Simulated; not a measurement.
37Cl nuclear quadrupole resonance in KClO2

Cell: a refined structure from the COD, its atoms then relaxed with PBE in this cell.

Space group Cmcm (No. 63); a = 6.1446, b = 6.3798, c = 7.3755 Å.

| site | Wyckoff | site symmetry | x | y | z |
| --- | --- | --- | --- | --- | --- |
| K | 4a | 2/m.. | 0.0000 | 0.0000 | 0.0000 |
| Cl | 4c | m2m | 0.5000 | 0.9676 | 0.2500 |
| O | 8g | ..m | 0.2900 | 0.8225 | 0.2500 |

One atom of each set is listed; the run and its k-mesh use a cell of 8 atoms with edges of 4.43, 4.43, 7.38 Å.

Method: Kohn–Sham DFT, r2SCAN, plane waves and PAW, scalar-relativistic, 500 eV cutoff, Γ-centred 8×8×5 k-points, Fermi–Dirac smearing 0.05 eV.

37Cl: I = 3/2, Q = -63.93 mb (year-2017 value). Static lattice, zero field.

**Question.** At which frequencies do the 37Cl NQR lines lie?

**Answer.** For I = 3/2 there is one line, ν = (|C_Q|/2)(1 + η²/3)^½.

```
site  atoms  V_zz (10²¹ V/m²)  C_Q (MHz)     η  line frequencies (MHz)
  Cl      2             -50.4       77.9  0.48                    40.4
```

**Question.** And for 35Cl (I = 3/2, Q = -81.12 mb) on Cl?

**Answer.** C_Q scales with Q to 98.8 MHz, with lines at 51.3 MHz.

At Cl V_zz stands upright on the plane of its two bonds (within 1°).

The largest force is 0.4 eV/Å, so the atoms aren't at the calculated equilibrium and relaxing them would move these values.

Time and hardware: the run behind this (8 atoms in its input) took 1.7 min of wall time on one thread of Arm Neoverse N1, with a peak memory of 0.83 GiB. The command was `dft run input.yaml --threads 1 --pin off --max-ram 3072MiB --backend cpu --events-out ev --progress --plain --runs-dir out`. The host was shared with other jobs. The program was a development build.
